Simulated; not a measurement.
Q: Ti (bcc (W type), Im-3m) is relaxed with the unnamed program at the r²SCAN level (PAW). What lattice parameters of the conventional cell result?

A: a = 3.252 Å.

This is a known high-temperature phase of the composition, computed here at zero pressure and temperature. Symmetry was held in the r²SCAN relaxation. At this level the phase is dynamically unstable (imaginary phonons). No spin polarisation was allowed.

Potentials: the earlier of the program's two PAW sets.
